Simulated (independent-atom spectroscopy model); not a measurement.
# X-ray reflectivity of Si₃N₄ / Co / Al₂O₃

Model calculation of the specular X-ray reflectivity by Parratt recursion with Névot-Croce roughness and Henke factors; no beam divergence or background; θ is the grazing angle of incidence, not 2θ. Photon energy 8047.8 eV; layers from the top.

```
layer  density (g/cm³)  thickness (nm)  roughness of its top (nm)
Si₃N₄             2.84            4.88                       0.22
   Co             8.05            22.3                       0.12
Al₂O₃             3.95       substrate                       0.47
```

| θ (°) | log₁₀ R |
| --- | --- |
| 0.09 | -0.01 |
| 0.13 | -0.02 |
| 0.17 | -0.03 |
| 0.21 | -0.04 |
| 0.25 | -0.06 |
| 0.29 | -0.10 |
| 0.33 | -0.18 |
| 0.37 | -0.41 |
| 0.41 | -1.10 |
| 0.45 | -1.43 |
| 0.49 | -1.80 |
| 0.53 | -2.92 |
| 0.57 | -3.02 |
| 0.61 | -2.40 |
| 0.65 | -2.31 |
| 0.69 | -2.67 |
| 0.73 | -2.96 |
| 0.77 | -2.45 |
| 0.81 | -2.35 |
| 0.85 | -2.63 |
| 0.89 | -2.93 |
| 0.93 | -2.66 |
| 0.97 | -2.58 |
| 1.01 | -2.83 |
| 1.05 | -3.25 |
| 1.09 | -3.12 |
| 1.13 | -3.00 |
| 1.17 | -3.22 |
| 1.21 | -3.83 |
| 1.25 | -4.03 |
| 1.29 | -3.74 |
| 1.33 | -3.85 |
| 1.37 | -4.27 |
| 1.41 | -4.89 |
| 1.45 | -7.01 |
| 1.49 | -4.65 |
| 1.53 | -4.06 |
| 1.57 | -3.94 |
| 1.61 | -4.15 |
| 1.65 | -4.33 |

The reflectivity stays below one half from 0.37° on. Away from its ends the grid shows 6 minima deeper than 0.02 in log₁₀ R, and log₁₀ R is -4.3 at 1.65°.
